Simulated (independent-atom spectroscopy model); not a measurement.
**Ion backscattering of HfIr₃**

Material: HfIr₃, density 20.721 g/cm³ (from a cell in the Crystallography Open Database). Calculated for a thin film: kinematic factor at the mean atomic weight, Rutherford cross section in the laboratory frame with L'Ecuyer screening, area = atoms × cross section. Energy loss, isotope splitting and nuclear resonances are left out, resolution is ideal, and atoms about as light as the ion give no peak.

Conditions: 2 MeV ⁴He ions, scattering angle 165°.

```
energy (keV)  assignment  relative intensity  kinematic factor  cross section (b/sr)
        1831          Hf                29.2            0.9156                  6.84
        1843          Ir               100.0            0.9214                  7.82
```

Question: How do the shares of the listed intensity compare with the atomic fractions?

Answer: Ir: 77.4 % of the intensity, 75.0 % of the atoms; Hf: 22.6 % of the intensity, 25.0 % of the atoms. The Rutherford cross section grows roughly as Z².
